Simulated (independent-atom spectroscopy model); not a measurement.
Simulated: specular X-ray reflectivity by Parratt recursion with Névot-Croce roughness and Henke factors; no beam divergence or background; θ is the grazing angle of incidence, not 2θ. Photon energy 6930.3 eV (λ = 1.7890 Å).

Q: A film of Hf lies on GaAs (density 5.32 g/cm³, roughness 0.34 nm). What thickness, density and surface roughness give this curve?

(θ (°), log₁₀ R): (0.100, -0.02), (0.150, -0.03), (0.200, -0.04), (0.250, -0.05), (0.300, -0.07), (0.350, -0.10), (0.400, -0.18), (0.450, -0.27), (0.500, -0.39), (0.550, -0.54), (0.600, -0.73), (0.650, -0.97), (0.700, -1.28), (0.750, -1.65), (0.800, -2.12), (0.850, -2.63), (0.900, -2.75), (0.950, -2.53), (1.000, -2.38), (1.050, -2.32), (1.100, -2.32), (1.150, -2.38), (1.200, -2.49), (1.250, -2.64), (1.300, -2.86), (1.350, -3.14), (1.400, -3.54), (1.450, -4.13), (1.500, -4.63), (1.550, -4.14), (1.600, -3.79), (1.650, -3.61), (1.700, -3.52), (1.750, -3.50), (1.800, -3.54), (1.850, -3.62), (1.900, -3.75), (1.950, -3.94), (2.000, -4.19), (2.050, -4.55), (2.100, -5.12), (2.150, -6.18), (2.200, -5.47), (2.250, -4.95), (2.300, -4.70), (2.350, -4.57), (2.400, -4.52), (2.450, -4.52), (2.500, -4.57), (2.550, -4.67)

A: The curve was made with thickness 7.36 nm, density 12.45 g/cm³ and roughness 0.61 nm. In a fit the fringe spacing fixes the thickness, the fringe contrast, and the critical angle where the film's is the higher one, the density, and the decay at high angle the roughness. Three successive clear minima on this grid, from 0.9° to 2.15°, give λ/(2Δsin θ) ≈ 8.2 nm without a refraction correction.
